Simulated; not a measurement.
CdTe (wurtzite), relaxed with LDA (plane waves, PAW): a = 4.5248 Å, b = 4.5248 Å, c = 7.4267 Å, α = 90.00°, β = 90.00°, γ = 120.00°.

| Property | Result |
|---|---|
| gap (eV) | 0.65 |
| B₀ by P(V) fit (GPa) | 45.8 |

Problem. The same phase is relaxed and computed with HSE06 in the same code. What are the cell and these values now?

Solution. a = b = 4.640 Å, c = 7.595 Å, α = β = 90.00°, γ = 120.00°.

- gap (eV): 1.54
- B₀ by P(V) fit (GPa): 39.3

Not the usual ambient phase: CdTe, wurtzite. All cells were relaxed under the symmetry of their starts (and spin orders); stability against distortions was not tested throughout. Scalar-relativistic: spin–orbit coupling is off unless named, which matters more the heavier the elements.

Potentials: the earlier of the program's two PAW sets. The files were generated under PBE; for other functionals the program regenerates the frozen cores, and for LDA and PBEsol the local potential too.

The program is a plane-wave DFT code.
